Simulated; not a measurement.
**Question.** Ca3PN (anti-perovskite, Pm-3m) is relaxed with r²SCAN in a plane-wave PAW code. What lattice parameters of the conventional cell result?

**Answer.** a = 4.699 Å.

**Question.** Is it a metal or does it have a gap at this level?

**Answer.** A gap of 1.14 eV, direct.

The workflow started from a Materials Project entry (that database holds measured and hypothetical structures alike); the Crystallography Open Database files this formula in space group No. 221, but the cells were not matched. Its standing as an ambient phase is unchecked. The cell was relaxed with r²SCAN under the symmetry of its start; its stability against distortions is not shown here.

Potentials: the later of the program's two PAW sets.
